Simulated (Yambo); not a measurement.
```xyz
6
Lattice="3.2816 0.0000 0.0000 -1.6408 2.8419 0.0000 0.0000 0.0000 29.2000" Properties=species:S:1:pos:R:3 pbc="T T T"
Se     0.0000     1.8946    -4.8588
Se     0.0000     1.8946    -1.5086
Se     1.6408     0.9473     1.5086
Se     1.6408     0.9473     4.8588
Mo     1.6408     0.9473    -3.1835
Mo     0.0000     1.8946     3.1835
```

Response from Yambo on PBE (stringent potentials; pw.x of Quantum ESPRESSO, ONCV potentials, without SOC) bands: 18×18×1 mesh, 113 bands, 2 Ry local-field block, 0.2 eV broadening.

### Question
Give the static in-plane polarisability without and with local fields.

### Answer
```json
[
 {"field along": "x", "α(0), independent particles (Å)": "16.9", "α(0), RPA with local fields (Å)": "16.1", "screening length 2πα (Å)": "101.2"}
]
```
Electronic (clamped-ion) response only. PBE gaps are usually too small, which raises these values. Convergence of the RPA response with its 18×18×1 mesh was not tested.

Geometry relaxed with PBE+D3(BJ).
